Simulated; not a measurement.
Values for one crystal, relaxed and computed with plane-wave PAW PBEsol; other levels are named.

* **Volume per atom**: 18.19 Å³
* **Band gap**: 0.84 eV (indirect)
* **Bulk modulus (Birch–Murnaghan fit)**: 95.8 GPa
* **Formation energy from the elements (no fitted shifts)**: -0.40 eV/atom
* **Poisson's ratio**: 0.28
* **Valence-band maximum**: at Γ
* **Zone-centre stability**: no imaginary mode at Γ

Q: Which compound is it?
A) SiO2, Pbcn (Si on 4c, O on 8d)
B) Mg4Te3S, Pmm2 (Pearson symbol oP8)
C) CdSiP2, chalcopyrite
D) AlP, P6_422 (Al on 3c, P on 3d)

A: D, AlP, P6_422 (Al on 3c, P on 3d)

The start of the workflow was typed in or built on a structure type; neither database checked (COD, Materials Project) lists it. It is not the phase usual at ambient conditions (space group No. 216). The PBEsol relaxation kept the symmetry of its start. Point labels and valley counts follow the cell and symmetry of the run, lower than the named group. The references are the lowest solids computed at this level, not always the standard phases.

Potentials: the later of the program's two PAW sets.
